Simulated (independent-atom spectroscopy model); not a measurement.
Calculated for a thin film: kinematic factor at the mean atomic weight, Rutherford cross section in the laboratory frame with L'Ecuyer screening, area = atoms × cross section. Energy loss, isotope splitting and nuclear resonances are left out, resolution is ideal, and atoms about as light as the ion give no peak. Conditions: 0.1 MeV ¹H ions, scattering angle 120°.

Question: Which composition gives this spectrum?

```
energy (keV)  relative intensity
        95.0               100.0
        96.9                46.8
        98.1                51.2
```

In this model the signal per atom, relative to the largest, is 0.195 for the peak at 95.0, 0.457 for the peak at 96.9, 1.00 for the peak at 98.1.

A. Gd₂Co₉Mo₃
B. Gd₂Co₉Mo₂
C. Gd₂Co₁₀Mo₃
D. GdCo₁₀Mo₂

Answer: D. Assignments: 95.0 Co, 96.9 Mo, 98.1 Gd. Intensity over signal per atom gives Co 100.0/0.195 ≈ 510, Mo 46.8/0.457 ≈ 100, Gd 51.2/1.00 ≈ 51, in the ratio 10 : 2 : 1.
